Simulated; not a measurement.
Q: Each is relaxed and computed with LDA (plane waves, PAW). Which is the only metal?
A. BP, wurtzite
B. LiTaO3, P4/mbm (Li on 2c, Ta on 2a, O on 2b, O on 4g)
C. AlP, zinc blende
D. TaP, P-6m2 (Ta on 1e, P on 1b)

A: D, TaP, P-6m2 (Ta on 1e, P on 1b). TaP: metal; BP: gap 0.79 eV (indirect); LiTaO3: gap 2.40 eV (indirect); AlP: gap 1.42 eV (indirect). Not the usual ambient phase: BP, wurtzite; LiTaO3, P4/mbm (Li on 2c, Ta on 2a, O on 2b, O on 4g). Standing as an ambient phase not checked: TaP, P-6m2 (Ta on 1e, P on 1b). Unstable at this level: LiTaO3, P4/mbm (Li on 2c, Ta on 2a, O on 2b, O on 4g). All cells were relaxed under the symmetry of their starts (and spin orders); stability against distortions was not tested throughout. Rows with no word on spin ran without spin polarisation. Scalar-relativistic: spin–orbit coupling is off unless named, which matters more the heavier the elements.

Potentials: the later of the program's two PAW sets.
